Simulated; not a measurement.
Ba (bcc, W type)

```
Ba
1.0
   -2.44026     2.44026     2.44026
    2.44026    -2.44026     2.44026
    2.44026     2.44026    -2.44026
Ba
1
Direct
  0.00000   0.00000   0.00000
```

Equation-of-state scan: isotropic scaling of the cell above, V₀ being its volume. Symmetry pins the atoms to their sites.

These are PBEsol (plane waves to 420 eV, PAW, scalar-relativistic) values and carry that method's errors. k mesh 14×14×14 (Γ-centred), Fermi-Dirac smearing 0.05 eV. E stands for the smeared free energy. Ba was relaxed with its symmetry unable to fall. The relaxation of Ba began in Cmcm and ended in this group. ΔE is measured from the relaxed starting cell. The last digit holds for this mesh only.

```tsv
V (Å³/atom)	ΔE (meV/atom)
52.313	19.1
53.766	10.4
55.220	4.5
56.673	1.1
58.126	0.0
59.579	1.0
61.032	3.9
62.485	8.6
63.939	14.7
```

### Question
What bulk modulus B₀ follows from a third-order Birch-Murnaghan fit?

### Answer
9.2 GPa.

### Question
What is the fitted pressure derivative B₀′?

### Answer
2.9.

(A scan under strain: stresses follow from slopes of the energy per volume, elastic moduli from its curvatures.)
